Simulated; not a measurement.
# PbI$_{2}$, first-principles data

PbI2:
```
CELL_PARAMETERS angstrom
      4.46581     0.00000     0.00000
     -2.23291     3.86751     0.00000
      0.00000     0.00000    20.42787
ATOMIC_POSITIONS crystal
  Pb 0.00000 0.00000 0.66666
  Pb 0.33333 0.66667 0.33288
  Pb 0.33333 0.66667 0.00044
  I  0.66667 0.33333 0.42414
  I  0.66667 0.33333 0.09179
  I  0.33333 0.66667 0.57537
  I  0.00000 0.00000 0.90918
  I  0.00000 0.00000 0.24157
  I  0.66667 0.33333 0.75796
```

Space group P3m1 (No. 156); conventional cell a = b = 4.4658 Å, c = 20.4279 Å, α = β = 90.00°, γ = 120.00°.

Method: LDA in a plane-wave PAW code. Structure relaxed to zero pressure with the same functional. Other levels are named where they apply.

Cell and energy:

```
Item                                                          Result
-----------------------------------------------------  -------------
Volume per atom                                             39.20 Å³
Density                                                   6.51 g/cm³
Formation energy from the elements (no fitted shifts)  -0.58 eV/atom
```

Electronic structure:

```
Quantity                                                      Result
----------------------------  --------------------------------------
Band gap                                            1.91 eV (direct)
Valence-band maximum                                            at A
Conduction-band minimum                                         at A
Electron effective mass       0.21, 0.21, 0.96 mₑ (principal values)
Hole effective mass           0.47, 0.57, 0.57 mₑ (principal values)
HSE06 gap on the LDA cell                                    2.77 eV
Gap with spin–orbit coupling                                 1.15 eV
```

Mechanics:

```
Item                                   Value
----------------------------------  --------
Bulk modulus (Birch–Murnaghan fit)  156 kbar
Pressure derivative B′                   9.2
```

Charges:

```
Property                     Value
-------------  -------------------
Bader charges  Pb +0.84, I -0.42 e
```

The workflow started from a Materials Project entry (that database holds measured and hypothetical structures alike); the Crystallography Open Database files this formula in space group No. 156, but the cells were not matched. It is not the phase usual at ambient conditions (space group No. 164). The cell was relaxed with LDA under the symmetry of its start; its stability against distortions is not shown here. A crystal of weakly bound layers computed without a dispersion correction: the cell and the soft elastic constants depend strongly on that. The references are the lowest solids computed at this level, not always the standard phases. Scalar-relativistic: spin–orbit coupling is off unless named, which matters more the heavier the elements.

Potentials: the later of the program's two PAW sets.
